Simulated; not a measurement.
Values for one crystal, relaxed and computed with plane-wave PAW HSE06; other levels are named.

- Volume per atom: 16.33 Å³
- Band gap: 5.28 eV (indirect)
- Valence-band maximum: on the H–A line, 25 % of the way from H
- Bulk modulus (Birch–Murnaghan fit): 117 GPa
- Smallest direct gap on the standard path: 5.40 eV
- Pressure derivative B′: 3.6
- Conduction-band minimum: at K (2 equivalent valleys)

Pick the material that matches.
A. SrZrO3, cubic perovskite
B. YOF, R-3m (Y on 6c, O on 6c, F on 6c)
C. La2O3, La2O3 or Ni2Al3 type
D. BaO, rock salt

C, La2O3, La2O3 or Ni2Al3 type

Space group P-3m1 (La2O3 or Ni2Al3 type). The HSE06 relaxation kept the symmetry of its start. The hybrid was solved on a coarse mesh, the path and, where they were found, the r²SCAN edge points; its band edges are the extreme levels among these. Spin–orbit coupling is left out wherever it is not named.

Potentials: the later of the program's two PAW sets.
